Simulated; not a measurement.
According to the unnamed program at the PBEsol level (PAW), NbAlB in the orthorhombic phase (Cmcm; Al on 4c, B on 4c, Nb on 4c) relaxes to a = 3.305 Å, b = 14.612 Å, c = 3.105 Å. Its formation energy from the elements is -0.57 eV/atom, with no fitted shifts.

Electronic character: metallic (no gap).

An equation-of-state fit gives a bulk modulus of 186 GPa.

The start of the workflow was typed in or built on a structure type; neither database checked (COD, Materials Project) lists it. Whether it is the stable phase at ambient conditions was not checked. The PBEsol relaxation kept the symmetry of its start; its stability against distortions is not shown here. No spin polarisation was allowed. The references are the lowest solids computed at this level, not always the standard phases. Spin–orbit coupling is left out wherever it is not named.

Potentials: the earlier of the program's two PAW sets. The files were generated under PBE; for other functionals the program regenerates the frozen cores, and for LDA and PBEsol the local potential too.
